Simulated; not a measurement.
Input:

Input:
```yaml
crystal:
  lattice:
    - [1.8678487459, 1.0784029763, 6.1274503964]
    - [-1.8678487459, 1.0784029763, 6.1274503964]
    - [0.0, -2.1568059525, 6.1274503964]
  atoms:
    - { symbol: C, position: [0.9912694279, 0.9912694279, 0.9912694279] }
    - { symbol: Si, position: [0.8885470449, 0.8885470449, 0.8885470449] }
    - { symbol: Ge, position: [0.5065846274, 0.5065846274, 0.5065846274] }
    - { symbol: Sn, position: [0.3635988998, 0.3635988998, 0.3635988998] }
kpoints:
  mp_grid: { grid: [13, 13, 13] }
hamiltonian:
  xc: r2scan
  pseudopotentials: { kind: paw }
scf:
  occupations: { method: gaussian, width: 0.05 }
relax:
  f_tol: 0.002
  max_steps: 60
  cell: { stress_tol: 0.015 }
output: { eigenvalues: true }
```

Output (shortened):

```
basis.fft_grid_basis auto: the FFT boxes are laid along the combinations [[1, 0, -1], [0, 1, -1], [0, 0, 1]] of the cell's own vectors, 3.736, 3.736 and 6.496 …
Pseudopotential: C, paw, valence charge 4
Pseudopotential: Si, paw, valence charge 4
Pseudopotential: Ge, paw, valence charge 14
Pseudopotential: Sn, paw, valence charge 14
Functional definition: r2SCAN
Crystal: 4 atoms, lattice volume = 74.055 Å³
Basis set: ecut = 500 eV, 1901 PW (Γ), FFT grids on a1−a3, a2−a3, a3, exchange–correlation on 120×120×192 points (64 copies of the dense FFT grid, shifted against one another)
Bands: 22, of which v1, the nominal top of the filled ones, is band 18 counted from 1 (17 counted from 0)
Symmetry: 6 space group operations
Space group: R3m (ITA 160), of the structure as read, at distance tolerance 4.2e-5 Å
k-points: 231 of 2197 (time reversal used)
SCF 1 converged in 9 iterations: F = -11230.811466 eV  dr2 = 6.35e-9
relax step   1: F+E_penalty+E_count = -11230.81146553 eV  Δ(F+E_penalty+E_count) = +0.000e0 eV  max|allowed force component| = 2.347e-2 eV/Å  Δτ_max = 0.0000 Å  P = -0.026 GPa  Ω = 74.055 Å³  (9 SCF iters, dr2 threshold 1.00e-7 eV, accepted)
Crystal: 4 atoms, lattice volume = 74.049 Å³
SCF 2 converged in 7 iterations: F = -11230.811478 eV  dr2 = 8.37e-9
relax step   2: F+E_penalty+E_count = -11230.81147761 eV  Δ(F+E_penalty+E_count) = -1.208e-5 eV  max|allowed force component| = 1.972e-2 eV/Å  Δτ_max = 0.0020 Å  P = -0.014 GPa  Ω = 74.049 Å³  energy of the carried Pulay correction = +7.864e-7 eV  (7 SCF …
Crystal: 4 atoms, lattice volume = 74.047 Å³
SCF 3 converged in 6 iterations: F = -11230.811494 eV  dr2 = 3.47e-9
relax step   3: F+E_penalty+E_count = -11230.81149367 eV  Δ(F+E_penalty+E_count) = -1.606e-5 eV  max|allowed force component| = 2.500e-3 eV/Å  Δτ_max = 0.0011 Å  P = -0.008 GPa  Ω = 74.047 Å³  energy of the carried Pulay correction = +1.150e-6 eV  (6 SCF …
Crystal: 4 atoms, lattice volume = 74.045 Å³
SCF 4 converged in 5 iterations: F = -11230.811495 eV  dr2 = 9.34e-10
relax step   4: F+E_penalty+E_count = -11230.81149515 eV  Δ(F+E_penalty+E_count) = -1.487e-6 eV  max|allowed force component| = 2.873e-3 eV/Å  Δτ_max = 0.0003 Å  P = -0.010 GPa  Ω = 74.045 Å³  energy of the carried Pulay correction = +1.471e-6 eV  (5 SCF …
Crystal: 4 atoms, lattice volume = 74.045 Å³
SCF 5 converged in 6 iterations: F = -11230.811496 eV  dr2 = 1.10e-10
relax step   5: F+E_penalty+E_count = -11230.81149558 eV  Δ(F+E_penalty+E_count) = -4.322e-7 eV  max|allowed force component| = 6.305e-4 eV/Å  Δτ_max = 0.0002 Å  P = -0.007 GPa  Ω = 74.045 Å³  energy of the carried Pulay correction = +1.458e-6 eV  (6 SCF …
Crystal: 4 atoms, lattice volume = 74.045 Å³
SCF 6 converged in 8 iterations: F = -11230.811494 eV  dr2 = 6.20e-13
relax step   6: F+E_penalty+E_count = -11230.81149402 eV  Δ(F+E_penalty+E_count) = +1.568e-6 eV  max|allowed force component| = 6.356e-4 eV/Å  Δτ_max = 0.0000 Å  P = -0.007 GPa  Ω = 74.045 Å³  stress off target by 9.67e-3 GPa  SCF on the basis re-selected at …
SCF converged after 8 iterations
Free energy (F): -11230.811494 eV
Harris-Foulkes:  -11230.811494 eV  (|F-HF|=0.00e0)
Internal energy: -11230.811396 eV  (E = F + TS)
E sigma→0 (E₀):  -11230.811445 eV
Entropy (-TS):   -0.000098 eV (-0.024 meV/atom)
Fermi energy:    9.599153 eV
--- Per-component energies (eV) ---
  E_band       = -235.399822
  E_kinetic    = 426.871512
  E_local      = -3588.438595  (includes V_loc(G=0)·N_el)
  E_nonlocal   = 439.832706
  E_hartree    = 1731.161858
  E_xc         = -541.812998
  E_vxc        = -286.369865  (∫ρ·V_xc dr)
  E_paw        = -6817.694088  (= ΣΔE_a)
  E_vpaw       = -705.233088  (= ΣTr[D̂ρ^β])
  E_aug_tail   = 0.000025  (compensation charges beyond the density's cutoff)
  E_vtau       = 15.613773  (kinetic-family band-sum trace: ∫τ·v_τ [+ j·A + Jᵃ·Aᵃ] dr)
  E_ewald      = -2880.280163
  E_core_change = -0.451653  (= ΣΔE_core)
  E_smearing   = -0.000098  (= −TS)
  E_closure    =  0.000000  (closes the sum)
  Σ components = -11230.811494   (vs F -11230.811494, Δ=0.00e0)
--- Forces (eV/Å), atoms counted from 1 ---
  atom   1  C      0.00000000     0.00000000     0.00050339
  atom   2  Si     0.00000000     0.00000000    -0.00063183
  atom   3  Ge     0.00000000     0.00000000    -0.00018415
  atom   4  Sn     0.00000000     0.00000000     0.00032777
  max |Σ_I F_I| component: 1.52e-5 eV/Å
--- Stress (GPa, compression-positive) ---
       -0.006067       0.000000       0.000000
        0.000000      -0.006067       0.000000
        0.000000       0.000000      -0.009673
  P = ⅓ Tr σ = -0.0073 GPa (-0.073 kbar)
--- Band table (eV; the first three rows and the last of 231) ---
  k-point 0: bands = ["-15.4080", "-15.3844", "-15.3844", "-15.3439", "-15.3439", "-13.3727", "-13.3322", "-13.3322", "-13.2671", "-13.2671", "-5.1641", "-1.9953", "1.0667", "7.1063", "7.1063", "8.2212", "9.1842", "9.6166", "9.6166", "12.5446", "13.1998", "13.1998"]
  k-point 1: bands = ["-15.4075", "-15.3849", "-15.3842", "-15.3441", "-15.3432", "-13.3710", "-13.3332", "-13.3290", "-13.2685", "-13.2665", "-5.0914", "-1.9326", "1.1223", "6.5291", "7.0076", "8.2167", "8.7737", "9.3982", "9.7141", "12.8278", "13.2109", "13.4993"]
  k-point 2: bands = ["-15.4061", "-15.3861", "-15.3837", "-15.3444", "-15.3413", "-13.3684", "-13.3342", "-13.3211", "-13.2719", "-13.2639", "-4.8765", "-1.7487", "1.2703", "5.5234", "6.7560", "7.4403", "7.9707", "8.9120", "10.4415", "12.4223", "13.1156", "14.0285"]
  k-point 230: bands = ["-15.4072", "-15.3849", "-15.3843", "-15.3441", "-15.3433", "-13.3706", "-13.3332", "-13.3291", "-13.2683", "-13.2663", "-4.7952", "-2.9574", "3.5375", "5.0002", "6.8107", "7.0756", "8.6737", "9.1424", "10.6443", "12.4773", "13.2860", "13.6427"]
--- Relaxed structure (5 steps of the walk, 5 accepted, 1 SCFs on fresh bases) ---
  F+E_penalty+E_count = -11230.81149402 eV   max|allowed force component| = 6.356e-4 eV/Å   (the final SCF, on the basis selected at the relaxed cell)
  cell:  # Å, volume = 74.0448 Å³
    - [1.8677287513836882, 1.078333697401243, 6.1273988526802]
    - [-1.8677287513836882, 1.078333697401243, 6.1273988526802]
    - [0.0, -2.1566673947524855, 6.127398852689]
  atoms:
    - { symbol: C, position: [0.991230609861084, 0.991230609861084, 0.9912306098610841] }
    - { symbol: Si, position: [0.8884917752565112, 0.8884917752565112, 0.8884917752565112] }
    - { symbol: Ge, position: [0.5066277104227443, 0.5066277104227443, 0.5066277104227445] }
    - { symbol: Sn, position: [0.36364990445966044, 0.36364990445966044, 0.36364990445966044] }
```

Cost: very roughly 8 core-minutes on shared cores.

The start of the workflow was typed in or built on a structure type; neither database checked (COD, Materials Project) lists it. Its standing as an ambient phase is unchecked. The cell was relaxed with r²SCAN under the symmetry of its start; its stability against distortions is not shown here. Its formation energy is positive at this level, so the cell may be metastable or incomplete. Spin–orbit coupling is left out wherever it is not named.

Potentials: the later of the program's two PAW sets.

The program is a plane-wave DFT code.
